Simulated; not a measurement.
**Does relaxation matter for the field gradients of CdS with Ba replacing Cd?**

Start: a supercell of CdS (wurtzite type, P6_3mc) built from a COD entry, with all atoms left at the host's positions.

```
Ba Cd S
1.0
     8.30000    0.00000    0.00000
    -6.22500   10.78202    0.00000
     0.00000    0.00000   13.47400
Ba Cd S
1 23 24
Direct
  0.16667 0.22222 0.00000
  0.16667 0.22222 0.50000
  0.16667 0.55556 0.00000
  0.16667 0.55556 0.50000
  0.16667 0.88889 0.00000
  0.16667 0.88889 0.50000
  0.66667 0.22222 0.00000
  0.66667 0.22222 0.50000
  0.66667 0.55556 0.00000
  0.66667 0.55556 0.50000
  0.66667 0.88889 0.00000
  0.66667 0.88889 0.50000
  0.33333 0.11111 0.25000
  0.33333 0.11111 0.75000
  0.33333 0.44444 0.25000
  0.33333 0.44444 0.75000
  0.33333 0.77778 0.25000
  0.33333 0.77778 0.75000
  0.83333 0.11111 0.25000
  0.83333 0.11111 0.75000
  0.83333 0.44444 0.25000
  0.83333 0.44444 0.75000
  0.83333 0.77778 0.25000
  0.83333 0.77778 0.75000
  0.16667 0.22222 0.18750
  0.16667 0.22222 0.68750
  0.16667 0.55556 0.18750
  0.16667 0.55556 0.68750
  0.16667 0.88889 0.18750
  0.16667 0.88889 0.68750
  0.66667 0.22222 0.18750
  0.66667 0.22222 0.68750
  0.66667 0.55556 0.18750
  0.66667 0.55556 0.68750
  0.66667 0.88889 0.18750
  0.66667 0.88889 0.68750
  0.33333 0.11111 0.43750
  0.33333 0.11111 0.93750
  0.33333 0.44444 0.43750
  0.33333 0.44444 0.93750
  0.33333 0.77778 0.43750
  0.33333 0.77778 0.93750
  0.83333 0.11111 0.43750
  0.83333 0.11111 0.93750
  0.83333 0.44444 0.43750
  0.83333 0.44444 0.93750
  0.83333 0.77778 0.43750
  0.83333 0.77778 0.93750
```

Sites (sets of like atoms) are named by element and the number of their first atom in this list.

Level of theory: DFT, PBE, plane waves and PAW, scalar-relativistic, 420 eV cutoff, Γ-centred 3×2×2 k-points, Fermi–Dirac smearing 0.01 eV.

The largest force at the start is 3.9 eV/Å. Relaxing the ions at fixed cell moves them by 0.981 Å at most (atom 1, Ba) and 0.251 Å rms.

```json
{"site": "Ba", "atom": "1", "moved (Å)": "0.981", "first shell before": "4 S at 2.53–2.54 Å", "first shell after": "4 S at 2.91–3.06 Å", "V_zz before (10²¹ V/m²)": "-0.47", "η before": "0.43"}
{"site": "Cd3", "atom": "3", "moved (Å)": "0.198", "first shell before": "4 S at 2.53–2.54 Å", "first shell after": "4 S at 2.45–2.56 Å", "V_zz before (10²¹ V/m²)": "-0.65", "η before": "0.22"}
{"site": "Cd5", "atom": "5", "moved (Å)": "0.221", "first shell before": "4 S at 2.53–2.54 Å", "first shell after": "4 S at 2.50–2.55 Å", "V_zz before (10²¹ V/m²)": "-0.50", "η before": "0.89"}
{"site": "Cd7", "atom": "7", "moved (Å)": "0.380", "first shell before": "4 S at 2.53–2.54 Å", "first shell after": "4 S at 2.47–2.59 Å", "V_zz before (10²¹ V/m²)": "-0.85", "η before": "0.64"}
{"site": "Cd9", "atom": "9", "moved (Å)": "0.144", "first shell before": "4 S at 2.53–2.54 Å", "first shell after": "4 S at 2.50–2.55 Å", "V_zz before (10²¹ V/m²)": "-0.57", "η before": "0.54"}
{"site": "Cd11", "atom": "11", "moved (Å)": "0.108", "first shell before": "4 S at 2.53–2.54 Å", "first shell after": "4 S at 2.50–2.55 Å", "V_zz before (10²¹ V/m²)": "-0.50", "η before": "0.71"}
{"site": "Cd13", "atom": "13", "moved (Å)": "0.262", "first shell before": "4 S at 2.53–2.54 Å", "first shell after": "4 S at 2.51–2.55 Å", "V_zz before (10²¹ V/m²)": "-0.70", "η before": "0.16"}
{"site": "Cd19", "atom": "19", "moved (Å)": "0.218", "first shell before": "4 S at 2.53–2.54 Å", "first shell after": "4 S at 2.51–2.57 Å", "V_zz before (10²¹ V/m²)": "-0.70", "η before": "0.16"}
{"site": "Cd15", "atom": "15", "moved (Å)": "0.212", "first shell before": "4 S at 2.53–2.54 Å", "first shell after": "4 S at 2.51–2.56 Å", "V_zz before (10²¹ V/m²)": "-0.66", "η before": "0.04"}
{"site": "Cd16", "atom": "16", "moved (Å)": "0.176", "first shell before": "4 S at 2.53–2.54 Å", "first shell after": "4 S at 2.52–2.53 Å", "V_zz before (10²¹ V/m²)": "-0.34", "η before": "0.17"}
{"site": "Cd20", "atom": "20", "moved (Å)": "0.189", "first shell before": "4 S at 2.53–2.54 Å", "first shell after": "4 S at 2.51–2.54 Å", "V_zz before (10²¹ V/m²)": "-0.35", "η before": "0.09"}
{"site": "S25", "atom": "25", "moved (Å)": "0.489", "first shell before": "1 Ba at 2.53 Å, 3 Cd at 2.54 Å", "first shell after": "3 Cd at 2.51–2.53 Å, 1 Ba at 2.92 Å", "V_zz before (10²¹ V/m²)": "-9.22", "η before": "0.00"}
{"site": "S38", "atom": "38", "moved (Å)": "0.478", "first shell before": "3 Cd at 2.53–2.54 Å, 1 Ba at 2.54 Å", "first shell after": "3 Cd at 2.47–2.54 Å; also 1 Ba at 3.06 Å", "V_zz before (10²¹ V/m²)": "-9.22", "η before": "0.02"}
{"site": "S40", "atom": "40", "moved (Å)": "0.494", "first shell before": "3 Cd at 2.53–2.54 Å, 1 Ba at 2.54 Å", "first shell after": "3 Cd at 2.50–2.52 Å, 1 Ba at 2.92 Å", "V_zz before (10²¹ V/m²)": "-8.99", "η before": "0.02"}
{"site": "S41", "atom": "41", "moved (Å)": "0.070", "first shell before": "4 Cd at 2.53–2.54 Å", "first shell after": "4 Cd at 2.53–2.54 Å", "V_zz before (10²¹ V/m²)": "0.23", "η before": "0.07"}
{"site": "S44", "atom": "44", "moved (Å)": "0.649", "first shell before": "3 Cd at 2.53–2.54 Å, 1 Ba at 2.54 Å", "first shell after": "3 Cd at 2.50–2.52 Å, 1 Ba at 2.91 Å", "V_zz before (10²¹ V/m²)": "-9.20", "η before": "0.02"}
```

Problem. How do the gradients change?

Solution. 

```csv
site,atom,V_zz after,η after,change of V_zz
Ba,1,10.57,0.35,–
Cd3,3,-5.12,0.82,–
Cd5,5,-4.06,0.73,–
Cd7,7,-6.60,0.75,–
Cd9,9,-3.58,0.29,-3.01
Cd11,11,-5.10,0.39,-4.60
Cd13,13,-3.14,0.50,-2.44
Cd19,19,-3.58,0.92,-2.88
Cd15,15,-2.99,0.98,-2.33
Cd16,16,3.26,0.44,–
Cd20,20,4.42,0.35,–
S25,25,-10.17,0.14,-0.95
S38,38,-3.99,0.18,+5.23
S40,40,-10.38,0.11,-1.39
S41,41,0.84,0.75,+0.61
S44,44,-10.74,0.10,-1.54
```

The largest change of V_zz along a kept axis is on S38, from -9.22 to -3.99. The whole tensor moves most on Ba, by 10.47 along its most changed direction. Small gradients that grow severalfold: Cd5 (-0.50 to -4.06), Ba (-0.47 to 10.57), Cd20 (-0.35 to 4.42), Cd16 (-0.34 to 3.26) and 20 more sites. Where |V_zz| stays above 0.1 and the axes keep their order, η moves most on Cd19, from 0.16 to 0.92. On S44, Cd13, Cd15, Cd9, S45, S33, S46, S30 (not all in the table) V_xx and V_yy change places (or their axes turn by over 50°), so the two values of η hide a larger change. V_zz changes sign on S33 (axis turned by 16°), S46 (axis turned by 37°) (not in the table). On Cd7, Cd3, Cd5, Ba, Cd20, Cd16, Cd17, Cd23 and 22 more sites (not all in the table) the largest principal value lies along another axis in the second run, so the two V_zz can't be compared directly. The table leaves out 32 of the 48 sites, with |V_zz| up to 2.47; their tensors move by 2.54 at most along any direction. The statements above cover all sites. The host's own positions weren't relaxed first, so part of the change far from the defect can be the host's relaxation.

The defect repeats with the cell of 48 atoms, so it feels its images: sites between two images don't show the values beside a lone defect, and zeros or small values of η there can come from the images' arrangement. Cd and S carry a gradient in the pure host already, so the values there aren't the defect's effect alone. The shape of the repeated cell lowers the symmetry of the defect's site from 3m to 1, so η and the spread among like neighbours partly reflect the cell. Without spin–orbit coupling (the program notes it for Ba and Cd) the gradients can shift by some per cent, and by up to a factor of two, as the program warns.
Before: The neighbours have not yet relaxed around the defect (largest force 3.9 eV/Å), so the values at and beside it are those of a strained start, not of the defect in a real crystal.

Cost: of two timed runs behind this (inputs of 48 atoms), the shorter took 3 min of wall time and the longer 29 min, on 4 threads of Arm Neoverse V2. Launch command: `dft run input.yaml --threads 4 --pin off --max-ram 10240MiB --backend cpu --events-out ev --progress --plain --runs-dir out`. The machines were shared with other jobs. The program was a development build.
